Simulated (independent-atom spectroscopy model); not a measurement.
Model calculation of the angle-resolved photoelectron peak ratio of a uniform film on a substrate, with effective attenuation lengths from TPP-2M inelastic mean free paths (nominal band gaps) corrected for elastic scattering by the single-scattering albedo, Dirac-Hartree-Slater cross sections, magic-angle geometry in the dipole approximation. Angles are from the surface normal. Film CeO₂ (6.97 g/cm³) on SiO₂ (2.2 g/cm³), photon energy 5414.7 eV, peaks Ce 3p3/2 (film) and Si 1s (substrate).

Attenuation lengths: 4.96 nm for the film peak in the film, 4.28 nm for the substrate peak in the film and 8.08 nm in the substrate.

Problem. The model is R = R∞·[1 − exp(−d/(L_f cos θ))]/exp(−d/(L_s cos θ)), with L_f and L_s the lengths of the film and substrate peaks in the film, and R∞ = 1.097 the ratio of the two bulk signals. How thick is the film?

| emission angle (°) | film/substrate ratio |
| --- | --- |
| 0 | 3.44 |
| 10 | 3.55 |
| 20 | 3.90 |
| 30 | 4.62 |
| 40 | 6.07 |
| 45 | 7.34 |
| 50 | 9.34 |
| 55 | 12.7 |

Solution. d = 6.3 nm. At normal emission 1 − exp(−d/L_f) = 0.719 and exp(−d/L_s) = 0.229, which gives R ≈ 3.44.
